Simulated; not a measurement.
Si2BN:
```
Si2BN
1.0
    1.54563     0.89237     5.43281
   -1.54563     0.89237     5.43281
    0.00000    -1.78474     5.43281
B N Si
1 1 2
Direct
  0.01527   0.01527   0.01527
  0.11323   0.11323   0.11323
  0.49004   0.49004   0.49004
  0.63149   0.63149   0.63149
```

Relaxed with PBEsol. Special points in fractions of this cell's reciprocal vectors: Γ (0.000, 0.000, 0.000); T (0.500, 0.500, 0.500); H2 (0.815, 0.185, 0.500); H0 (0.500, -0.185, 0.185); L (0.500, 0.000, 0.000); S0 (0.342, -0.342, 0.000); S2 (0.658, 0.000, 0.342); F (0.500, 0.000, 0.500).

Q: List the band energies nearest the Fermi level at these points for PBEsol (plane waves, PAW).

A: In eV from the Fermi level; about four levels below and three above (degenerate sets whole), none deeper than 8.9 eV; points with the same levels are listed once.

```csv
k,below,above
Γ,-5.59 -5.59 -3.17 -0.74,1.37 1.37 3.47
T,-8.08 -6.34 -5.60 -5.60,0.61 1.22 1.22
H2,-7.23 -5.71 -4.76 -3.32,0.44 1.47 4.18
L,-6.96 -6.79 -5.10 -1.16,0.09 2.26 3.58
S0,-7.28 -5.69 -4.91 -3.36,0.42 1.81 4.08
F,-5.86 -2.82 -1.38 -0.76,1.08 3.53 4.16
```

Space group R3m. The start of the workflow was typed in or built on a structure type; neither database checked (COD, Materials Project) lists it. Its standing as an ambient phase is unchecked. The PBEsol relaxation kept the symmetry of its start; whether a distortion lowers the energy is not shown.

Potentials: the earlier of the program's two PAW sets. The files were generated under PBE; for other functionals the program regenerates the frozen cores, and for LDA and PBEsol the local potential too.
